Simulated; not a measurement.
## How far is this MgBr₂ from the hull?

These are results of DFT PBE, scalar-relativistic, plane waves, PAW, not measurements. All cells share a 420 eV cutoff and Γ-centred k meshes spaced at most about 0.3 Å⁻¹ (2π included). No spin polarisation.

The zero of energy is the elements' standard structures at the same level; no fitted shifts are applied. The references include crystalline Br.

Temperature and zero-point effects are left out. Weakly bound directions are ill-defined at this level, which has no dispersion term (P-3m1), and this can change margins and order among such cells. The reference form of Br is held partly by dispersion forces, which this level lacks.

The competitors are the elements and 1 reference phase of this chemical system (from databases or known types: MgBr2), relaxed at the same level; other known phases may be missing.

The candidate was reached from: random sheet. This is a two-dimensional sheet: the third axis spans vacuum and isn't periodic.

```yaml
crystal:
  periodic: [true, true, false]
  lattice:
    - [5.13268, 0.00000, 0.00000]
    - [0.00000, 5.13268, 0.00000]
    - [0.00000, 0.00000, 23.80000]
  atoms:
    - { symbol: Mg, position: [0.50000, 0.50000, 0.29412] }
    - { symbol: Br, position: [0.50000, 0.00000, 0.29412] }
    - { symbol: Br, position: [0.00000, 0.50000, 0.29412] }
```

Question: Where does it stand against these competitors?

Answer: Not the lowest form: another structure of the same formula lies lower. Its formation energy is -1.115 eV/atom. The lowest competing phase at this composition is this:

```tsv
phase	space group	source	share of atoms	ΔE_f (eV/atom)
MgBr2	P-3m1 (No. 164)	Materials Project	1.0000	-1.510
```

The candidate lies 0.40 eV/atom above this phase (0.39 eV/atom from unrounded values). The rivals are bulk phases, so the margin includes the cost of making a free sheet.
